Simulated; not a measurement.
Si in space group R-3m (No. 166; Pearson symbol hR14) at seven volumes, plane-wave PAW r²SCAN, shape and atoms relaxed at each. One row is withheld.

| V (Å³/atom) | P (GPa) | gap on the k-mesh (eV) |
|---|---|---|
| 18.345 | 11.12 | 0.61 |
| 18.949 | 6.82 | 0.68 |
| 19.554 | ? | ? |
| 20.159 | 0.00 | 0.80 |
| 20.764 | -2.69 | 0.85 |
| 21.368 | -4.99 | 0.89 |
| 21.973 | -6.95 | 0.92 |

Question: Fit the shown pressures and predict the withheld one.

Answer: P = (3/2)B₀(x^(7/2) − x^(5/2))[1 + (3/4)(B′ − 4)(x − 1)] with x = (V₀/V)^(2/3). Least squares on the six rows gives V₀ = 20.159 Å³/atom, B₀ = 96.7 GPa, B′ = 4.21. At V = 19.554, x = 1.0205 and P = 3.14 GPa. The run itself gave 3.15 GPa.

Question: Do the same for the gap.

Answer: A parabola in y = ln(V/V₀) gives E_g = 0.80 + (1.7)y + (-4)y² eV; at y = -0.0305 that is 0.74 eV. The run gave 0.74 eV.

The start of the workflow was typed in or built on a structure type; neither database checked (COD, Materials Project) lists it. It is not the phase usual at ambient conditions (space group No. 227). The cell was relaxed with r²SCAN under the symmetry of its start; its stability against distortions is not shown here.

Potentials: the later of the program's two PAW sets.
